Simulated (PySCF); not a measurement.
## C5H7F (SMILES C=C1CC(F)C1): values from several kinds of calculation

```
quantity                         value                 level  conditions
--------------------------  ----------  --------------------  ----------
dipole moment                   1.54 D   HF/def2-TZVP, PySCF         [1]
dipole moment                   1.18 D  PBE/def2-TZVP, PySCF         [1]
highest occupied level        -9.78 eV   HF/def2-TZVP, PySCF         [1]
highest occupied level        -6.19 eV  PBE/def2-TZVP, PySCF         [1]
mean static polarisability  56.9 bohr³   HF/def2-TZVP, PySCF         [1]
mean static polarisability  60.6 bohr³  PBE/def2-TZVP, PySCF         [1]
orbital gap                   13.35 eV   HF/def2-TZVP, PySCF         [1]
orbital gap                    5.12 eV  PBE/def2-TZVP, PySCF         [1]
```

[1] gas phase, geometry B3LYP-D3(BJ)/def2-SVP.

Each value carries the errors of the level beside it; levels differ from row to row.
